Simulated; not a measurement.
One crystal and one scan (scan of one atom of the cell) at two levels, r2SCAN (plane waves to 500 eV, PAW, scalar-relativistic) and PBE (plane waves to 420 eV, PAW, scalar-relativistic), each from its own relaxed cell and on its own mesh. The cell shown is that of r2SCAN.

Relaxed TiPbO3 (cubic perovskite):

```
CELL_PARAMETERS angstrom
      3.93551     0.00000     0.00000
      0.00000     3.93551     0.00000
      0.00000     0.00000     3.93551
ATOMIC_POSITIONS crystal
  Pb 0.00000 0.00000 0.00000
  Ti 0.50000 0.50000 0.50000
  O  0.00000 0.50000 0.50000
  O  0.50000 0.50000 0.00000
  O  0.50000 0.00000 0.50000
```

Scan: atom 5 (O, nearest neighbour Ti at 1.968 Å; its periodic images, 3.9 Å or more away, move with it) is displaced along Cartesian [110], direction (0.707, 0.707, 0.000) in Cartesian axes, by s. The other atoms stay.

The energy includes the smearing's −TS. Spin-orbit coupling is left out, though Pb is heavy. The PAW data are the program's earlier set. This is a high-temperature form of TiPbO3. TiPbO3 is run without spin polarisation. TiPbO3 was relaxed with its symmetry unable to fall. Percentages come from the unrounded values. Both scans cover s from -0.200 to 0.200 Å.

Results of r2SCAN:

- Lattice constant a (Å): 3.936
- Energy at s = 0.200 Å (meV/cell): 132.1
- Force along the line at s = -0.200 Å (eV/Å): 1.404
- Force constant k = d²E/ds² at s = 0 (finite differences) (eV/Å²): 6.17
- Symmetry of the curve: even: the same for both signs
- Shape of the curve: a single well with its minimum at or next to zero displacement

**Question.** Estimate the PBE values.

**Answer.** 
| quantity | PBE | r2SCAN − PBE |
|---|---|---|
| Lattice constant a (Å) | 3.967 | -0.031 (-0.8 %) |
| Energy at s = 0.200 Å (meV/cell) | 114.3 | +17.8 (+16 %) |
| Force along the line at s = -0.200 Å (eV/Å) | 1.220 | +0.184 (+15 %) |
| Force constant k = d²E/ds² at s = 0 (finite differences) (eV/Å²) | 5.32 | +0.85 (+16 %) |

r2SCAN gives the higher value for: energy at s = 0.200 Å; force along the line at s = -0.200 Å; force constant k = d²E/ds² at s = 0. r2SCAN gives the lower value for: lattice constant a. Both give the same symmetry of the curve: even: the same for both signs. Neither level is exact: the differences show how much the result hangs on the functional.

(For displaced atoms, the force is minus the slope of the energy, and its curvature is a force constant, which sets phonon frequencies.)
